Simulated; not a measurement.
Raman lines of transverse zone-centre modes from DFT-LDA with PAW potentials:

```tsv
ω (cm⁻¹)	relative intensity
358	51
423	100
```

Which of these materials gives this?
(A) TaS2, CdI2 type
(B) WS2, P6_3/mmc (W on 2c, S on 4f)
(C) PtS2, CdI2 type
(D) WSe2, P6_3/mmc (W on 2c, Se on 4f)

B, WS2, P6_3/mmc (W on 2c, S on 4f)

The cell was relaxed with LDA under the symmetry of its start; phonons on a q-mesh show no instability. The run is not spin-polarised. A crystal of weakly bound layers computed without a dispersion correction: the cell and the soft elastic constants depend strongly on that. Spin–orbit coupling is left out wherever it is not named.

Potentials: the later of the program's two PAW sets.
